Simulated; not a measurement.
# From formation energies to a reaction energy: La5HgBr3

Method: DFT PBE, scalar-relativistic, plane waves, PAW. All cells share a 420 eV cutoff and Γ-centred k meshes spaced at most about 0.3 Å⁻¹ (about 0.25 or finer for metals, 2π included). Spin is collinear in cells that carry moments; the others ran without spin or lost their moments.

Formation energies are uncorrected and refer to the elements' standard structures at the same level. The references include crystalline Br and crystalline Hg.

Temperature and zero-point effects are left out. Weakly bound directions are ill-defined at this level, which has no dispersion term (LaBr2 P6_3/mmc). These runs have no spin–orbit coupling, which can matter for Hg. The reference form of Br is held partly by dispersion forces, which this level lacks. The magnetic state reached may not be the lowest.

A trial structure of La5HgBr3 (reached from: Lu3Ga5Co type (P-62m); relaxed: space group P-62m (No. 189), a = 9.751 Å, c = 3.658 Å) has a formation energy of -0.497 eV/atom. At its composition the lowest mixture among the elements and 8 reference phases computed alike (others may be missing) consists of these:

```csv
phase,source,ΔE_f (eV/atom)
La (solid),element,0.000
LaBr2 (P6_3/mmc),Materials Project,-1.814
LaHg (Pm-3m),Materials Project,-0.508
```

Question: Write the balanced decomposition and find its energy per atom, per formula unit and per mole of formula units.

Answer: Balancing La, Hg and Br gives 2 La5HgBr3 → 5 La + 3 LaBr2 + 2 LaHg. The left side holds 18 atoms, and the products take 5/18 (La), 9/18 (LaBr2) and 4/18 (LaHg) of them. The mixture therefore lies at 5/18 × (0.000) + 9/18 × (-1.814) + 4/18 × (-0.508) = -1.020 eV/atom. The reaction energy is -1.020 − (-0.497) = -0.523 eV/atom. Times 9 atoms that is -4.707 eV per La5HgBr3, and times 96.485 it is -454 kJ per mole of La5HgBr3. Decomposition is downhill, so the trial structure is unstable against this mixture.
